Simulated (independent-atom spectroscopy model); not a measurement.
## Angle-resolved photoemission from 0.48 nm MoS₂ on MgO

Calculated: angle-resolved photoelectron peak ratio of a uniform film on a substrate, with effective attenuation lengths from TPP-2M inelastic mean free paths (nominal band gaps) corrected for elastic scattering by the single-scattering albedo, Dirac-Hartree-Slater cross sections, magic-angle geometry in the dipole approximation. Angles are from the surface normal. Film MoS₂ (4.86 g/cm³) on MgO (3.58 g/cm³), photon energy 1253.6 eV, peaks Mo 3d5/2 (film) and O 1s (substrate).

Attenuation lengths: 1.70 nm for the film peak in the film, 1.27 nm for the substrate peak in the film and 1.59 nm in the substrate.

The ratio is R = R∞·[1 − exp(−d/(L_f cos θ))]/exp(−d/(L_s cos θ)), with L_f and L_s the first two lengths and R∞ = 0.7282 the ratio of the bulk signals, which holds the third.

| emission angle (°) | film/substrate ratio |
| --- | --- |
| 0 | 0.261 |
| 10 | 0.266 |
| 20 | 0.283 |
| 30 | 0.313 |
| 40 | 0.368 |
| 45 | 0.409 |
| 50 | 0.466 |
| 55 | 0.547 |
